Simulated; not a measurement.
# Convex hull of La–W–I

Theory: DFT PBE, scalar-relativistic, plane waves, PAW. All cells share a 420 eV cutoff and Γ-centred k meshes spaced at most about 0.3 Å⁻¹ (about 0.25 or finer for metals, 2π included). No spin polarisation.

Energies over the elements count from the elements' standard structures at the same level, with no fitted energy shifts.

These are static total energies at zero pressure. For metals, differences of a few meV/atom aren't resolved. No dispersion correction is applied, so the spacing and binding between layers, chains or molecules are poorly described (LaI2 I4/mmm, WI2 Cmce, La2I5 P2_1/m, LaI3 Cmcm, WI3 P6_3/mmc and others). These runs have no spin–orbit coupling, which can matter for I and W. Kohn–Sham gaps at this level usually fall short of measured ones. The missing spin–orbit coupling can work the other way here. In La2I Fm-3m, W2I Immm, WI R-3m, W2I3 P-3m1, LaI2 I4/mmm an odd number of electrons in the primitive cell allows no gap without spin; a larger cell or a magnetic state could open one. A magnetic state wasn't ruled out in cells without spin, among them La2I Fm-3m, W2I Immm, WI R-3m, W2I3 P-3m1, LaI2 I4/mmm. The reference form of I is held partly by dispersion forces, which this level lacks.

Database cells and invented structures were relaxed alike (other known phases may be missing); the table has the lowest at each composition. Materials Project cells can be hypothetical.

```csv
phase,lowest structure,reached from,V (Å³/atom),ΔE_f (eV/atom),above hull (eV/atom),gap on mesh (eV)
LaW6,Pm-3m (No. 221),SrB6 type (Pm-3m),31.9,2.180,2.180,0.00
La5I,P6/mmm (No. 191),HoNi5 type (P6/mmm),38.9,0.311,0.670,0.00
W3I,P6_3/mmc (No. 194),Ni3Sn (D0_19) type (P6_3/mmc),21.3,1.326,1.403,0.00
La2I,Fm-3m (No. 225),Cs2Se type (Fm-3m),36.6,-0.327,0.391,0.00
W2I,Immm (No. 71),"marcasite type (Pnnm), changed on relaxing",18.5,1.407,1.509,0.00
W3I2,P-3m1 (No. 164),A-type sesquioxide type (P-3m1),20.1,2.033,2.156,0.00
LaI,P6_3/mmc (No. 194),a Materials Project cell,33.2,-1.077,0.000,0.00
WI,R-3m (No. 166),CuPt (L1_1) type (R-3m),20.1,1.523,1.676,0.00
W2I3,P-3m1 (No. 164),A-type sesquioxide type (P-3m1),26.4,1.606,1.790,0.00
LaI2,I4/mmm (No. 139),a Materials Project cell,41.0,-1.433,0.000,0.00
WI2,Cmce (No. 64),a Materials Project cell,40.6,-0.204,0.000,1.99
La2I5,P2_1/m (No. 11),a Materials Project cell,44.9,-1.497,0.004,0.00
LaI3,Cmcm (No. 63),a Materials Project cell,44.8,-1.551,0.000,2.10
WI3,P6_3/mmc (No. 194),Ni3Sn (D0_19) type (P6_3/mmc),47.8,0.340,0.493,0.00
WI6,Fm-3m (No. 225),ordered vacancies on the cation sites of rhenium trioxide,55.3,-0.012,0.075,0.18
LaWI,Pmmn (No. 59),ErAsSe type (Pmmn),33.2,-0.087,0.631,0.00
```

On the hull of the phases computed: LaI, LaI2, WI2, LaI3. The deepest is LaI3 at -1.551 eV/atom. Within 10 meV/atom of the hull, too near to call: LaI, La2I5.

WI6 in this cell would release 75 meV/atom by parting into 57.1 % I + 42.9 % WI2 (shares of atoms). La2I in this cell would release 0.39 eV/atom by parting into 33.3 % La + 66.7 % LaI (shares of atoms). WI3 in this cell would release 0.49 eV/atom by parting into 25.0 % I + 75.0 % WI2 (shares of atoms). Some types were kept out of the candidates beforehand, so the set may lack a known form.
